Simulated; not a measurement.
SiC:
```yaml
crystal:
  lattice:
    - [0.00000, 2.01667, 2.01667]
    - [2.01667, 0.00000, 2.01667]
    - [2.01667, 2.01667, 0.00000]
  atoms:
    - { symbol: Si, position: [0.00000, 0.00000, 0.00000] }
    - { symbol: C, position: [0.50000, 0.50000, 0.50000] }
```

Relaxed with PBEsol.

Q: Decompose the optical modes at the zone centre into irreducible representations, and say which are infrared and Raman allowed.

A: Point group m-3m: Γ_opt = T1u. Infrared: T1u. Raman: none.

Q: Assign frequencies (DFPT, PBEsol in a plane-wave PAW code).

A: T1u 420 cm⁻¹.

Space group Fm-3m (rock salt). This is a known high-pressure phase of the composition, computed here at zero pressure and temperature. Symmetry was held in the PBEsol relaxation; of distortions, only those at the zone centre were tested. Its formation energy is positive at this level, so the cell may be metastable or incomplete. As this level gives no gap, phonon frequencies hold no LO–TO term and depend on the k-mesh and smearing (Fermi–Dirac, 0.1 eV here).

Potentials: the earlier of the program's two PAW sets. The files were generated under PBE; for other functionals the program regenerates the frozen cores, and for LDA and PBEsol the local potential too.
